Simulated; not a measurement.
A scan (energy against volume; even scaling of the relaxed cell, symmetry kept) gave these values. All values below come from PBE (plane waves to 420 eV, PAW, scalar-relativistic).

The bulk modulus at fixed cell shape B₀ (third-order Birch-Murnaghan fit) is 312 GPa and the pressure derivative B₀′ (fit) is 4.9. The equilibrium volume of the fit is 13.77 Å³/atom.

Question: Of these crystals, all scanned alike, which one is it?
A) Ru (hcp, Mg type)
B) ZnSnP₂ (chalcopyrite)
C) AlV₂C (MAX-211 type, space group P6_3/mmc)

Answer: A, Ru (hcp, Mg type). The others have, for the bulk modulus at fixed cell shape: ZnSnP2 64.7 GPa, AlV2C 170 GPa

AlV2C is run without spin polarisation. AlV2C was placed on the MAX-211 prototype; it is the known MAX phase usually written V2AlC. All were relaxed with their symmetry unable to fall. Relaxed ZnSnP2 has the space group of a phase filed in the COD or a table of measured cells, and wasn't matched to it further. Ru is run without spin polarisation. With the shape held, the modulus is that of even scaling; a crystal free to change shape is softer.

(Under strain, the slope of the energy per volume gives the stress and its curvature an elastic modulus.)
